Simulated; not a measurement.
Gd:
```
Gd
1.0
   -1.97502     1.97502     1.97502
    1.97502    -1.97502     1.97502
    1.97502     1.97502    -1.97502
Gd
1
Direct
  0.00000   0.00000   0.00000
```
Starting moments (μB, in the order of the atoms Gd): 7.6.

Relaxed with PBEsol. Special points in fractions of this cell's reciprocal vectors: Γ (0.000, 0.000, 0.000); H (0.500, -0.500, 0.500); N (0.000, 0.000, 0.500); P (0.250, 0.250, 0.250).

Question: List the band energies nearest the Fermi level at these points for PBEsol in a plane-wave PAW code.

Answer: In eV from the Fermi level; about four levels below and three above (degenerate sets whole), none deeper than 8.9 eV; points with the same levels are listed once.

| k | below | above |
|---|---|---|
| Γ ↑ | -4.53 -4.53 -4.53 -4.49 | 1.31 1.31 1.31 |
| H ↑ | -4.51 -4.51 -4.51 -2.14 -2.14 | 5.90 5.90 5.90 |
| N ↑ | -4.54 -4.54 -4.52 -2.58 -0.41 | 1.43 3.65 4.48 |
| P ↑ | -4.57 -4.57 -4.57 -0.32 -0.32 -0.32 | 4.63 4.63 5.61 |
| Γ ↓ | -4.25 | 0.39 0.39 0.39 |
| H ↓ | -1.32 -1.32 | 0.45 0.54 0.54 0.54 |
| N ↓ | -1.64 | 0.40 0.47 0.54 |
| P ↓ | – | 0.50 0.50 0.50 |

Space group Im-3m (bcc (W type)). The workflow started from an entry of the Crystallography Open Database (COD), which files this formula under 2 space groups. It is not the phase usual at ambient conditions (space group No. 194). The PBEsol relaxation kept the symmetry of its start. At this level the phase is mechanically unstable. Magnetic state: ferromagnetic, chosen from 3 collinear starts compared on coarse meshes (ties went to the first, and starts can fall back to one state), not a proven ground state. The 4f shell is in the valence, and the state reached may lie above the lowest one. No Hubbard U is applied. Spin–orbit coupling is left out wherever it is not named.

Potentials: the later of the program's two PAW sets.
